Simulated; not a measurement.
Formation energies at 0 K from plane-wave PAW PBEsol, against the elements in the same set-up, with no fitted corrections:

```csv
phase,ΔH_f (eV/atom)
"YSi2, I4_1/amd (Y on 4a, Si on 8e)",-0.632
"YSi, CsCl type",-0.490
"Y3Si5, P-62m (Y on 3f, Si on 2d, Si on 3g)",-0.775
```

Question: Is Y5Si3, P6_3/mcm (Y on 6g, Y on 4d, Si on 6g) stable against these phases and the elements? Estimate its formation energy too.

Answer: Its ΔH_f is -0.768 eV/atom. The lowest competing mixture is 0.60 Y3Si5 + 0.40 Y (fractions of atoms) at -0.465 eV/atom, so it lies 303 meV/atom below it and is stable within this set. The full set behind this holds at least three quarters of the ordered compounds of these elements in the selection from the Crystallography Open Database that was checked; others could change the result. YSi's known CrB-type phase is not among the rows here, only a hypothetical CsCl-type cell; with it the margin would probably be much smaller.

Constructed cells (a structure type filled with these elements, in neither database checked): YSi, CsCl type. Typed or built starts, not in the databases checked: Y3Si5, P-62m (Y on 3f, Si on 2d, Si on 3g). Standing as an ambient phase not checked: Y5Si3, P6_3/mcm (Y on 6g, Y on 4d, Si on 6g); YSi2, I4_1/amd (Y on 4a, Si on 8e). Elastically unstable at this level (C11 below C12, negative C44): YSi, CsCl type. All cells were relaxed under the symmetry of their starts (and spin orders); stability against distortions was not tested throughout. Rows with no word on spin ran without spin polarisation. Spin–orbit coupling is left out wherever it is not named.

Potentials: the later of the program's two PAW sets.

Formation energies count from the lowest solids of the elements computed at the same level, not from gases.
